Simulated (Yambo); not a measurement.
## Optical response of LiAlH₄

```
CELL_PARAMETERS angstrom
      3.20027    -5.21327     0.00000
      3.20027     5.21327     0.00000
     -3.14198     0.00000     3.24745
ATOMIC_POSITIONS crystal
  H  0.62130 0.03606 0.32520
  H  0.37870 0.96394 0.67480
  H  0.96394 0.37870 0.17480
  H  0.03606 0.62130 0.82520
  H  0.79130 0.70132 0.18202
  H  0.20870 0.29868 0.81798
  H  0.29868 0.20870 0.31798
  H  0.70132 0.79130 0.68202
  Li 0.36135 0.63865 0.75000
  Li 0.63865 0.36135 0.25000
  Al 0.87650 0.12350 0.75000
  Al 0.12350 0.87650 0.25000
```

Yambo, RPA with local fields on PBEsol bands; 4×4×6 mesh, 73 bands, 3 Ry local-field block, 0.2 eV broadening; field along z.

```csv
E (eV),Im ε,Re ε,"Im ε, independent particles"
0.0,0.00,3.98,0.00
0.5,0.01,3.99,0.02
1.0,0.03,4.05,0.04
1.5,0.05,4.14,0.06
2.0,0.07,4.29,0.09
2.5,0.11,4.50,0.13
3.0,0.16,4.82,0.20
3.5,0.27,5.33,0.33
4.0,0.57,6.22,0.72
4.5,2.42,7.62,3.09
5.0,3.82,6.50,4.87
5.5,5.00,5.86,6.62
6.0,5.55,4.94,7.65
6.5,8.10,2.70,10.4
7.0,6.23,0.49,7.36
7.5,5.16,-0.08,5.93
8.0,4.75,-1.13,4.63
8.5,3.76,-1.04,3.74
9.0,3.07,-1.58,2.70
9.5,1.94,-1.17,1.76
10.0,1.81,-0.65,1.78
10.5,1.73,-0.79,1.47
11.0,1.33,-0.55,1.17
11.5,1.39,-0.44,1.22
12.0,1.05,-0.53,0.82
12.5,0.97,-0.35,0.77
13.0,0.77,-0.27,0.62
13.5,0.74,-0.19,0.54
14.0,0.67,-0.15,0.47
14.5,0.55,-0.12,0.38
15.0,0.45,-0.01,0.31
15.5,0.42,0.07,0.30
16.0,0.37,0.08,0.26
16.5,0.29,0.17,0.21
17.0,0.30,0.24,0.22
17.5,0.24,0.25,0.16
18.0,0.22,0.33,0.16
18.5,0.18,0.36,0.14
19.0,0.17,0.42,0.14
19.5,0.16,0.43,0.13
20.0,0.13,0.48,0.11
```

Structure narrower than a few tenths of an eV can come from the finite k mesh. Convergence of the RPA response with its 4×4×6 mesh was not tested. No excitonic effects at this level.

Geometry of the Materials Project entry, not relaxed at this level.

The structure is a Materials Project entry; no match was found in the copy of COD used, and its stability was not checked.
